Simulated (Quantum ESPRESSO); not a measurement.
Rb(BH)$_{6}$ (changed cell): field gradients at the nuclei

```yaml
crystal:
  lattice:
    - [0.00000, 5.33106, 5.49425]
    - [5.49425, 0.00000, 5.49425]
    - [5.49425, 5.33106, 0.00000]
  atoms:
    - { symbol: Rb, position: [0.75000, 0.75000, 0.75000] }
    - { symbol: Rb, position: [0.25000, 0.25000, 0.25000] }
    - { symbol: B, position: [0.21152, 0.05033, 0.78848] }
    - { symbol: B, position: [0.78848, 0.94967, 0.21152] }
    - { symbol: B, position: [0.05033, 0.21152, 0.94967] }
    - { symbol: B, position: [0.94967, 0.78848, 0.05033] }
    - { symbol: B, position: [0.78591, 0.21409, 0.04779] }
    - { symbol: B, position: [0.21409, 0.78591, 0.95221] }
    - { symbol: B, position: [0.95221, 0.04779, 0.21409] }
    - { symbol: B, position: [0.04779, 0.95221, 0.78591] }
    - { symbol: B, position: [0.05451, 0.78414, 0.21586] }
    - { symbol: B, position: [0.94549, 0.21586, 0.78414] }
    - { symbol: B, position: [0.21586, 0.94549, 0.05451] }
    - { symbol: B, position: [0.78414, 0.05451, 0.94549] }
    - { symbol: H, position: [0.08782, 0.36181, 0.91218] }
    - { symbol: H, position: [0.91218, 0.63819, 0.08782] }
    - { symbol: H, position: [0.36181, 0.08782, 0.63819] }
    - { symbol: H, position: [0.63819, 0.91218, 0.36181] }
    - { symbol: H, position: [0.91620, 0.08380, 0.36585] }
    - { symbol: H, position: [0.08380, 0.91620, 0.63415] }
    - { symbol: H, position: [0.63415, 0.36585, 0.08380] }
    - { symbol: H, position: [0.36585, 0.63415, 0.91620] }
    - { symbol: H, position: [0.36901, 0.90552, 0.09448] }
    - { symbol: H, position: [0.63099, 0.09448, 0.90552] }
    - { symbol: H, position: [0.09448, 0.63099, 0.36901] }
    - { symbol: H, position: [0.90552, 0.36901, 0.63099] }
```
The cell was made here from a computed Materials Project entry: strained by -2 % along the cube axis and by +1 % across it, atoms relaxed (PBE without dispersion, pw.x of a modified build of Quantum ESPRESSO, symmetry kept). The parent is Rb(BH)6 in Fm-3; whether this form has been observed was not checked. Stability against distortions was not tested.

Computed: field gradients by PBE PAW (JTH datasets; density from pw.x of Quantum ESPRESSO, gradients reconstructed from it by a script), 30 Ha, k-mesh 4×4×4 through Γ.

```
site                       site symmetry  Vzz (a.u.)   η_Q       ∣C_Q∣ (MHz)
-------------------------  -------------  ----------  ----  ----------------
Rb (atoms 1, 2)                      222  under 0.02     –  under 1.3 (⁸⁵Rb)
B1 (atoms 3, 4, 5, 6)                  m      -0.091  0.06        0.87 (¹¹B)
B2 (atoms 7, 8, 9, 10)                 m      -0.096  0.05        0.91 (¹¹B)
B3 (atoms 11, 12, 13, 14)              m      -0.096  0.04        0.92 (¹¹B)
H1 (atoms 15, 16, 17, 18)              m       0.195  0.06         0.13 (²H)
H2 (atoms 19, 20, 21, 22)              m       0.195  0.05         0.13 (²H)
H3 (atoms 23, 24, 25, 26)              m       0.195  0.05         0.13 (²H)
```

Quadrupole moments taken as inputs (sizes, barn, from the tables of PySCF and pymatgen): ⁸⁵Rb 0.276, ¹¹B 0.0406, ²H 0.00286.

Convention: |Vzz| is the largest principal value, η_Q = (Vxx − Vyy)/Vzz, |C_Q| = |eQVzz/h|. Cores are frozen. Against all-electron runs on small test molecules, this scheme's |Vzz| missed by +19 % on B, −3 to +1 % on H. Static lattice: thermal averaging is not included.
